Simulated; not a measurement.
Input:

Input:
```yaml
crystal:
  lattice:
    - [-1.5297647946, 1.5297647946, 6.9272886625]
    - [1.5297647946, -1.5297647946, 6.9272886625]
    - [1.5297647946, 1.5297647946, -6.9272886625]
  atoms:
    - { symbol: Hf, position: [0.6723134739, 0.6723134739, 0.0] }
    - { symbol: Hf, position: [0.3276865261, 0.3276865261, 0.0] }
    - { symbol: Cd, position: [0.0, 0.0, 0.0] }
kpoints:
  mp_grid: { grid: [19, 19, 19] }
hamiltonian:
  xc: r2scan
  pseudopotentials: { kind: paw }
scf:
  occupations: { method: gaussian, width: 0.1 }
relax:
  f_tol: 0.01
  max_steps: 60
  cell: { stress_tol: 0.008 }
output: { eigenvalues: true }
```

Output (shortened):

```
basis.fft_grid_basis auto: the FFT boxes are laid along the combinations [[1, 0, 1], [0, 1, 1], [0, 0, 1]] of the cell's own vectors, 3.060, 3.060 and 7.257 Å …
Pseudopotential: Hf, paw, valence charge 26
Pseudopotential: Cd, paw, valence charge 20
Functional definition: r2SCAN
Crystal: 3 atoms, lattice volume = 64.844 Å³
Basis set: ecut = 500 eV, 1685 PW (Γ), FFT grids on a1+a3, a2+a3, a3, exchange–correlation on 96×96×216 points (64 copies of the dense FFT grid, shifted against one another)
Bands: 44, of which v1, the nominal top of the filled ones, is band 36 counted from 1 (35 counted from 0)
Symmetry: 16 space group operations
Space group: I4/mmm (ITA 139), of the structure as read, at distance tolerance 4.0e-5 Å
k-points: 550 of 6859
SCF 1 converged in 9 iterations: F = -39734.587559 eV  dr2 = 2.09e-8
relax step   1: F+E_penalty+E_count = -39734.58755918 eV  Δ(F+E_penalty+E_count) = +0.000e0 eV  max|allowed force component| = 2.370e-2 eV/Å  Δτ_max = 0.0000 Å  P = -0.005 GPa  Ω = 64.844 Å³  (9 SCF iters, dr2 threshold 1.00e-7 eV, accepted)
Crystal: 3 atoms, lattice volume = 64.822 Å³
Basis set: ecut = 500 eV, 1669 PW (Γ), FFT grids on a1+a3, a2+a3, a3, exchange–correlation on 96×96×216 points (64 copies of the dense FFT grid, shifted against one another)
the search or the solves at the SCF's close seem to have found levels that the self-consistency loop had missed (the run counts 1) …
SCF 2 converged in 6 iterations: F = -39734.588162 eV  dr2 = 2.41e-7
relax step   2: F+E_penalty+E_count = -39734.58816153 eV  Δ(F+E_penalty+E_count) = -6.023e-4 eV  max|allowed force component| = 1.451e-2 eV/Å  Δτ_max = 0.0053 Å  P = -0.080 GPa  Ω = 64.822 Å³  energy of the carried Pulay correction = +7.186e-6 eV  (6 SCF …
Crystal: 3 atoms, lattice volume = 64.722 Å³
Basis set: ecut = 500 eV, 1653 PW (Γ), FFT grids on a1+a3, a2+a3, a3, exchange–correlation on 96×96×216 points (64 copies of the dense FFT grid, shifted against one another)
SCF 3 converged in 6 iterations: F = -39734.588162 eV  dr2 = 6.08e-8
relax step   3: F+E_penalty+E_count = -39734.58816159 eV  Δ(F+E_penalty+E_count) = -5.926e-8 eV  max|allowed force component| = 2.864e-2 eV/Å  Δτ_max = 0.0012 Å  P = +0.125 GPa  Ω = 64.722 Å³  energy of the carried Pulay correction = +3.833e-5 eV  (6 SCF …
Crystal: 3 atoms, lattice volume = 64.780 Å³
SCF 4 converged in 12 iterations: F = -39734.588231 eV  dr2 = 1.54e-13
relax step   4: F+E_penalty+E_count = -39734.58823066 eV  Δ(F+E_penalty+E_count) = -6.913e-5 eV  max|allowed force component| = 4.025e-4 eV/Å  Δτ_max = 0.0001 Å  P = -0.003 GPa  Ω = 64.780 Å³  energy of the carried Pulay correction = +2.035e-5 eV  (12 SCF iters, accepted)
Crystal: 3 atoms, lattice volume = 64.778 Å³
SCF 5 converged in 6 iterations: F = -39734.588232 eV  dr2 = 1.21e-10
relax step   5: F+E_penalty+E_count = -39734.58823175 eV  Δ(F+E_penalty+E_count) = -1.086e-6 eV  max|allowed force component| = 6.833e-5 eV/Å  Δτ_max = 0.0001 Å  P = -0.001 GPa  Ω = 64.778 Å³  energy of the carried Pulay correction = +2.083e-5 eV  (6 SCF …
Crystal: 3 atoms, lattice volume = 64.778 Å³
SCF 6 converged in 6 iterations: F = -39734.588216 eV  dr2 = 3.34e-13
relax step   6: F+E_penalty+E_count = -39734.58821590 eV  Δ(F+E_penalty+E_count) = +1.585e-5 eV  max|allowed force component| = 7.299e-5 eV/Å  Δτ_max = 0.0000 Å  P = -0.001 GPa  Ω = 64.778 Å³  stress off target by 3.14e-3 GPa  SCF on the basis re-selected at …
SCF converged after 6 iterations
Stability not checked: this state was not tested for a lower state beside it, because too few of the mixer's solves of this state at the end of the SCF gave a …
Free energy (F): -39734.588216 eV
Harris-Foulkes:  -39734.588216 eV  (|F-HF|=7.28e-12)
Internal energy: -39734.580108 eV  (E = F + TS)
E sigma→0 (E₀):  -39734.584162 eV
Entropy (-TS):   -0.008108 eV (-2.703 meV/atom)
Fermi energy:    18.422018 eV
--- Per-component energies (eV) ---
  E_band       = -364.200011
  E_kinetic    = 1354.603955
  E_local      = -13294.716825  (includes V_loc(G=0)·N_el)
  E_nonlocal   = -2465.870847
  E_hartree    = 6272.290412
  E_xc         = -736.508192
  E_vxc        = -835.318631  (∫ρ·V_xc dr)
  E_paw        = -18007.090227  (= ΣΔE_a)
  E_vpaw       = 2285.677118  (= ΣTr[D̂ρ^β])
  E_aug_tail   = 0.000003  (compensation charges beyond the density's cutoff)
  E_vtau       = 46.844405  (kinetic-family band-sum trace: ∫τ·v_τ [+ j·A + Jᵃ·Aᵃ] dr)
  E_ewald      = -12857.366661
  E_core_change = 0.078273  (= ΣΔE_core)
  E_smearing   = -0.008108  (= −TS)
  E_closure    =  0.000000  (closes the sum)
  Σ components = -39734.588216   (vs F -39734.588216, Δ=0.00e0)
--- Forces (eV/Å), atoms counted from 1 ---
  atom   1  Hf     0.00000000     0.00000000    -0.00007299
  atom   2  Hf     0.00000000     0.00000000     0.00007299
  atom   3  Cd     0.00000000     0.00000000     0.00000000
  max |Σ_I F_I| component: 3.47e-18 eV/Å
--- Stress (GPa, compression-positive) ---
        0.000264       0.000000       0.000000
        0.000000       0.000264       0.000000
        0.000000       0.000000      -0.003138
  P = ⅓ Tr σ = -0.0009 GPa (-0.009 kbar)
--- Band table (eV; the first three rows and the last of 550) ---
  k-point 0: bands = ["-87.1459", "-47.2630", "-47.2630", "-47.2369", "-45.2370", "-45.1673", "-13.5144", "-13.0512", "-13.0512", "-12.9737", "-12.8456", "-12.8456", "6.3351", "6.3602", "6.3602", "6.3702", "6.3768", "6.3779", "6.3779", "6.3846", "6.3902", …
  k-point 1: bands = ["-87.1459", "-47.2637", "-47.2636", "-47.2368", "-45.2342", "-45.1665", "-13.5086", "-13.0873", "-13.0678", "-12.9495", "-12.8647", "-12.8583", "6.3368", "6.3595", "6.3608", "6.3703", "6.3765", "6.3776", "6.3777", "6.3859", "6.3914", …
  k-point 2: bands = ["-87.1456", "-47.2656", "-47.2655", "-47.2364", "-45.2263", "-45.1640", "-13.4928", "-13.1500", "-13.1154", "-12.9206", "-12.9179", "-12.8948", "6.3418", "6.3582", "6.3624", "6.3706", "6.3754", "6.3767", "6.3768", "6.3890", "6.3946", …
  k-point 549: bands = ["-87.1459", "-47.2637", "-47.2629", "-47.2368", "-45.2354", "-45.1671", "-13.5074", "-13.0821", "-13.0483", "-12.9647", "-12.8616", "-12.8456", "6.3344", "6.3593", "6.3612", "6.3685", "6.3769", "6.3771", "6.3792", "6.3876", "6.3926", …
--- Relaxed structure (5 steps of the walk, 4 accepted, 1 SCFs on fresh bases) ---
  F+E_penalty+E_count = -39734.58821590 eV   max|allowed force component| = 7.299e-5 eV/Å   (the final SCF, on the basis selected at the relaxed cell)
  cell:  # Å, volume = 64.7780 Å³
    - [-1.533508598432591, 1.533508598432591, 6.886446878845084]
    - [1.533508598432591, -1.533508598432591, 6.886446878845084]
    - [1.533508598432591, 1.533508598432591, -6.886446878845084]
  atoms:
    - { symbol: Hf, position: [0.671932866991965, 0.671932866991965, 0.0] }
    - { symbol: Hf, position: [0.328067133008035, 0.328067133008035, 0.0] }
    - { symbol: Cd, position: [0.0, 0.0, 0.0] }
```

Cost: very roughly 14 core-minutes on shared cores.

The first step of the workflow began from a Materials Project structure, measured or hypothetical; the Crystallography Open Database copy checked does not list it. With Hf and Cd taken as one species the atoms lie near a face-centred cubic packing stretched along c, so the cell stays tetragonal. Its standing as an ambient phase is unchecked. Symmetry was held in the r²SCAN relaxation; its stability against distortions is not shown here. The run is not spin-polarised. Spin–orbit coupling is left out wherever it is not named.

Potentials: the later of the program's two PAW sets.

The program is a plane-wave DFT code.
